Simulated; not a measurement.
## Two-dimensional Bi, first-principles data

Bi:
```yaml
crystal:
  lattice:
    - [3.26676, 0.00000, 0.00000]
    - [-1.63338, 2.82909, 0.00000]
    - [0.00000, 0.00000, 26.00000]
  atoms:
    - { symbol: Bi, position: [0.00000, 0.00000, 0.50000] }
```
Free-standing layer in the xy plane with vacuum along z and no interaction between images.

Method: r²SCAN+D4 in a plane-wave PAW code. Lattice and atoms are relaxed at this level; other levels are named.

**Structure**

```yaml
In-plane lattice: a = 3.267 Å
distance_between_the_outermost_nuclei: 0.00 Å
```

**Electronic structure**

```yaml
electronic_character: metallic
work_function: 4.50 eV
Gap with spin–orbit coupling: none
```

Space group P6/mmm (flat triangular-type). The layer was typed in or built on a layer type; whether it exists free-standing was not checked. It is flat by the symmetry kept. Symmetry was held in the r²SCAN+D4 relaxation; its stability against distortions is not shown here. The pairwise dispersion correction was not fitted to metals. Spin–orbit coupling is left out wherever it is not named.

Potentials: the later of the program's two PAW sets.
